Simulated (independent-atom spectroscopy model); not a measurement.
X-ray reflectivity of Ta / Ga₂O₃ / GaN

Model calculation of the specular X-ray reflectivity by Parratt recursion with Névot-Croce roughness and Henke factors; no beam divergence or background; θ is the grazing angle of incidence, not 2θ. Photon energy 17479.3 eV; layers from the top.

```
layer  density (g/cm³)  thickness (nm)  roughness of its top (nm)
   Ta            14.86            41.7                       0.39
Ga₂O₃             5.15            11.1                       0.31
  GaN             6.15       substrate                        0.4
```

(θ (°), log₁₀ R): (0.060, -0.02), (0.070, -0.03), (0.080, -0.03), (0.090, -0.03), (0.100, -0.04), (0.110, -0.04), (0.120, -0.05), (0.130, -0.05), (0.140, -0.06), (0.150, -0.07), (0.160, -0.08), (0.170, -0.09), (0.180, -0.10), (0.190, -0.12), (0.200, -0.14), (0.210, -0.17), (0.220, -0.23), (0.230, -0.36), (0.240, -0.55), (0.250, -0.77), (0.260, -0.85), (0.270, -1.09), (0.280, -1.13), (0.290, -1.17), (0.300, -1.48), (0.310, -1.42), (0.320, -1.39), (0.330, -1.71), (0.340, -1.79), (0.350, -1.61), (0.360, -1.74), (0.370, -2.09), (0.380, -1.99), (0.390, -1.84), (0.400, -2.00), (0.410, -2.36), (0.420, -2.25), (0.430, -2.04), (0.440, -2.16), (0.450, -2.60), (0.460, -2.53), (0.470, -2.22), (0.480, -2.29), (0.490, -2.75), (0.500, -2.82), (0.510, -2.45), (0.520, -2.43), (0.530, -2.77), (0.540, -3.11), (0.550, -2.75)

The reflectivity stays below one half from 0.23° on. Away from its ends the grid shows 7 minima deeper than 0.02 in log₁₀ R, and log₁₀ R is -2.8 at 0.55°. Above the critical angle this step would barely resolve the fastest fringes.
